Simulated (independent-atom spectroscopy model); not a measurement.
Angle-resolved photoemission from 13 nm TaN on SrTiO₃

Calculated: angle-resolved photoelectron peak ratio of a uniform film on a substrate, with effective attenuation lengths from TPP-2M inelastic mean free paths (nominal band gaps) corrected for elastic scattering by the single-scattering albedo, Dirac-Hartree-Slater cross sections, magic-angle geometry in the dipole approximation. Angles are from the surface normal. Film TaN (12.9 g/cm³) on SrTiO₃ (5.12 g/cm³), photon energy 9251.7 eV, peaks Ta 3p3/2 (film) and Ti 1s (substrate).

Attenuation lengths: 6.47 nm for the film peak in the film, 4.14 nm for the substrate peak in the film and 5.83 nm in the substrate.

The ratio is R = R∞·[1 − exp(−d/(L_f cos θ))]/exp(−d/(L_s cos θ)), with L_f and L_s the first two lengths and R∞ = 2.262 the ratio of the bulk signals, which holds the third.

| emission angle (°) | film/substrate ratio |
| --- | --- |
| 0 | 45.2 |
| 10 | 47.7 |
| 20 | 56.3 |
| 30 | 76.5 |
| 40 | 126 |
| 45 | 180 |
| 50 | 286 |
